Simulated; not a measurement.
Q: CoSn in space group P6/mmm (No. 191; Co on 3f, Sn on 1a, Sn on 2d) is relaxed with DFT-r²SCAN with PAW potentials. What lattice parameters of the conventional cell result?

A: a = 5.242 Å, c = 4.187 Å.

The r²SCAN relaxation kept the symmetry of its start; of distortions, only those at the zone centre were tested. The workflow began spin-polarised and lost its moments. Axis ratios of metals converge slowly with the k-mesh, so a and c are less sure than the volume. Spin–orbit coupling is left out wherever it is not named.

Potentials: the later of the program's two PAW sets.
